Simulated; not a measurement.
Input:

ScF3:
```xyz
4
Lattice="3.9730 0.0000 0.0000 0.0000 3.9730 0.0000 0.0000 0.0000 3.9730" Properties=species:S:1:pos:R:3 pbc="T T T"
Sc     0.0000     0.0000     0.0000
F      0.0000     0.0000     1.9865
F      1.9865     0.0000     0.0000
F      0.0000     1.9865     0.0000
```

This is the LDA-relaxed structure.

Problem. All from DFT-LDA with PAW potentials, unless another level is named. Predict the electronic dielectric constant ε∞ (DFPT).

Solution. 2.28.

Problem. Predict the static dielectric constant ε0 (ions relaxed, cell fixed).

Solution. 7.95.

Problem. Predict the Born charges (a third of the trace).

Solution. Sc +3.98, F -1.33 e.

Space group Pm-3m (ReO3 type). The first step of the workflow began from a Materials Project structure, measured or hypothetical; the Crystallography Open Database files this formula in space group No. 221, but the cells were not matched. Its standing as an ambient phase is unchecked. Symmetry was held in the LDA relaxation; phonons on a q-mesh show weakly imaginary modes. The run is not spin-polarised.

Potentials: the later of the program's two PAW sets.
